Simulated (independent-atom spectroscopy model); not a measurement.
## Angle-resolved photoemission from 7.1 nm InSb on InP

Simulated: angle-resolved photoelectron peak ratio of a uniform film on a substrate, with effective attenuation lengths from TPP-2M inelastic mean free paths (nominal band gaps) corrected for elastic scattering by the single-scattering albedo, Dirac-Hartree-Slater cross sections, magic-angle geometry in the dipole approximation. Angles are from the surface normal. Film InSb (5.22 g/cm³) on InP (4.81 g/cm³), photon energy 5414.7 eV, peaks Sb 2p3/2 (film) and P 1s (substrate).

Attenuation lengths: 2.56 nm for the film peak in the film, 5.81 nm for the substrate peak in the film and 5.33 nm in the substrate.

The ratio is R = R∞·[1 − exp(−d/(L_f cos θ))]/exp(−d/(L_s cos θ)), with L_f and L_s the first two lengths and R∞ = 1.786 the ratio of the bulk signals, which holds the third.

| emission angle (°) | film/substrate ratio |
| --- | --- |
| 0 | 5.68 |
| 10 | 5.81 |
| 20 | 6.21 |
| 30 | 7.03 |
| 40 | 8.57 |
| 45 | 9.86 |
| 50 | 11.8 |
| 55 | 14.9 |
